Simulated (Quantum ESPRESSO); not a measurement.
## Band energies of InAlSb₂

```
InAlSb2
1.0
    4.48110     0.00000     0.00000
    0.00000     4.48110     0.00000
    0.00000     0.00000     6.31509
Al In Sb
1 1 2
Direct
  0.00000   0.00000   0.00000
  0.50000   0.50000   0.50000
  0.00000   0.50000   0.23337
  0.50000   0.00000   0.76663
```

norm-conserving PBE (Quantum ESPRESSO, 80 Ry, no spin-orbit coupling); path ΓXMΓZRAZ,XR,MA; energies in eV from the valence-band maximum.

| k (1/Å) | point | band 19 | band 20 | band 21 | band 22 | band 23 | band 24 | band 25 | band 26 |
|---|---|---|---|---|---|---|---|---|---|
| 0.00 | Γ | -2.29 | -2.29 | -0.16 | 0.00 | 0.00 | 0.56 | 1.33 | 1.39 |
| 0.35 |  | -3.23 | -2.58 | -1.96 | -1.14 | -0.23 | 1.53 | 2.04 | 3.32 |
| 0.70 | X | -4.60 | -2.88 | -2.64 | -1.32 | -0.81 | 1.95 | 2.56 | 4.38 |
| 1.05 |  | -4.99 | -2.58 | -2.42 | -2.24 | -1.86 | 2.03 | 2.16 | 2.52 |
| 1.40 | M | -5.63 | -2.33 | -2.21 | -2.21 | -2.09 | 0.91 | 1.29 | 1.29 |
| 1.51 |  | -5.51 | -2.37 | -2.31 | -2.17 | -2.08 | 1.02 | 1.33 | 1.48 |
| 1.84 |  | -3.85 | -2.89 | -2.75 | -1.58 | -1.51 | 1.51 | 2.45 | 3.62 |
| 2.17 |  | -2.62 | -2.52 | -1.43 | -0.51 | -0.43 | 1.87 | 1.91 | 2.05 |
| 2.39 | Γ | -2.29 | -2.29 | -0.16 | 0.00 | 0.00 | 0.56 | 1.33 | 1.39 |
| 2.52 |  | -2.24 | -2.24 | -0.79 | -0.16 | -0.16 | 1.01 | 1.32 | 1.68 |
| 2.89 | Z | -3.16 | -1.71 | -1.71 | -1.18 | -1.18 | 1.42 | 1.67 | 2.72 |
| 2.99 |  | -3.28 | -1.72 | -1.69 | -1.26 | -1.15 | 1.57 | 1.84 | 2.81 |
| 3.29 |  | -4.55 | -1.47 | -1.47 | -1.32 | -0.91 | 1.59 | 1.80 | 3.38 |
| 3.59 | R | -5.36 | -1.29 | -1.00 | -0.91 | -0.71 | 0.71 | 1.00 | 3.47 |
| 3.89 |  | -5.29 | -2.58 | -2.34 | -1.44 | -1.43 | 2.16 | 2.47 | 3.36 |
| 4.29 | A | -5.51 | -3.04 | -2.85 | -2.72 | -2.72 | 3.79 | 4.01 | 4.01 |
| 4.56 |  | -5.21 | -3.15 | -3.11 | -1.91 | -1.72 | 2.59 | 2.81 | 4.32 |
| 4.83 |  | -4.44 | -2.67 | -2.65 | -1.09 | -0.80 | 2.11 | 2.51 | 3.83 |
| 5.10 |  | -3.49 | -1.88 | -1.82 | -1.21 | -1.09 | 1.92 | 2.18 | 2.92 |
| 5.28 | Z | -3.16 | -1.71 | -1.71 | -1.18 | -1.18 | 1.42 | 1.67 | 2.72 |
| 5.28 | X | -4.60 | -2.88 | -2.64 | -1.32 | -0.81 | 1.95 | 2.56 | 4.38 |
| 5.38 |  | -4.71 | -2.70 | -2.49 | -1.32 | -0.80 | 1.91 | 2.44 | 4.16 |
| 5.68 |  | -5.30 | -1.29 | -1.19 | -1.18 | -0.72 | 0.99 | 1.17 | 3.47 |
| 5.78 | R | -5.36 | -1.29 | -1.00 | -0.91 | -0.71 | 0.71 | 1.00 | 3.47 |
| 5.78 | M | -5.63 | -2.33 | -2.21 | -2.21 | -2.09 | 0.91 | 1.29 | 1.29 |
| 5.88 |  | -5.62 | -2.39 | -2.26 | -2.26 | -2.20 | 1.11 | 1.45 | 1.45 |
| 6.28 | A | -5.51 | -3.04 | -2.85 | -2.72 | -2.72 | 3.79 | 4.01 | 4.01 |

The PBE gap is direct, 0.56 eV at Γ.

Spin-orbit coupling is left out, which matters for elements this heavy: edges can move by tenths of an eV.

Geometry relaxed with PBEsol.

The structure is a Materials Project entry; no match was found in the copy of COD used, and its stability was not checked.
